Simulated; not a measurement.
ZrAu2 (MoSi2 or CaC2 type), relaxed with r²SCAN (plane waves, PAW): a = b = 3.5764 Å, c = 8.7919 Å, α = β = γ = 90.00°.

```
Item            Result
--------------  ------
ΔH_f (eV/atom)   -0.64
```

The same phase is relaxed and computed with PBE in the same code. What are the cell and these values now?

a = 3.5954 Å, b = 3.5954 Å, c = 8.8503 Å, α = 90.00°, β = 90.00°, γ = 90.00°.

* **ΔH_f (eV/atom)**: -0.61

Standing as an ambient phase not checked: ZrAu2, MoSi2 or CaC2 type. Perhaps ordered models of mixed-site phases: ZrAu2, MoSi2 or CaC2 type. All cells were relaxed under the symmetry of their starts (and spin orders); stability against distortions was not tested throughout. Rows with no word on spin ran without spin polarisation. Scalar-relativistic: spin–orbit coupling is off unless named, which matters more the heavier the elements.

Potentials: the later of the program's two PAW sets.

The program is a plane-wave DFT code.

Formation energies count from the lowest solids of the elements computed at the same level, not from gases.
